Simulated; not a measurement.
An elastic tensor (GPa, Voigt order, standard axes) from plane-wave PAW r²SCAN:

```
 299   157   119   8.2   0.0   0.0
 157   299   119  -8.2   0.0   0.0
 119   119   226   0.0   0.0   0.0
 8.2  -8.2   0.0  66.3   0.0   0.0
 0.0   0.0   0.0   0.0  66.3   8.2
 0.0   0.0   0.0   0.0   8.2  70.6
```

**Question.** Which compound is it?
(A) BaTiO3, R3m (Ba on 3a, Ti on 3a, O on 9b)
(B) SiO2, P3_221 (Si on 3a, O on 6c)
(C) In2O3, corundum
(D) B2O3, P3_121 (B on 6c, O on 6c, O on 3a)

**Answer.** C, In2O3, corundum

Space group R-3c (corundum). The workflow started from a Materials Project entry (that database holds measured and hypothetical structures alike); the Crystallography Open Database files this formula in space group No. 167, but the cells were not matched. It is not the phase usual at ambient conditions (space group No. 206). Symmetry was held in the r²SCAN relaxation; its stability against distortions is not shown here.

Potentials: the earlier of the program's two PAW sets.
